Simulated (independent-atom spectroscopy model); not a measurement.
**Angle-resolved photoemission from 4.7 nm W on Al₂O₃**

Calculated: angle-resolved photoelectron peak ratio of a uniform film on a substrate, with effective attenuation lengths from TPP-2M inelastic mean free paths (nominal band gaps) corrected for elastic scattering by the single-scattering albedo, Dirac-Hartree-Slater cross sections, magic-angle geometry in the dipole approximation. Angles are from the surface normal. Film W (18.52 g/cm³) on Al₂O₃ (3.95 g/cm³), photon energy 1486.7 eV, peaks W 4d5/2 (film) and O 1s (substrate).

Attenuation lengths: 1.30 nm for the film peak in the film, 1.06 nm for the substrate peak in the film and 2.06 nm in the substrate.

The ratio is R = R∞·[1 − exp(−d/(L_f cos θ))]/exp(−d/(L_s cos θ)), with L_f and L_s the first two lengths and R∞ = 1.812 the ratio of the bulk signals, which holds the third.

```tsv
emission angle (°)	film/substrate ratio
0	148
10	158
20	197
30	297
```
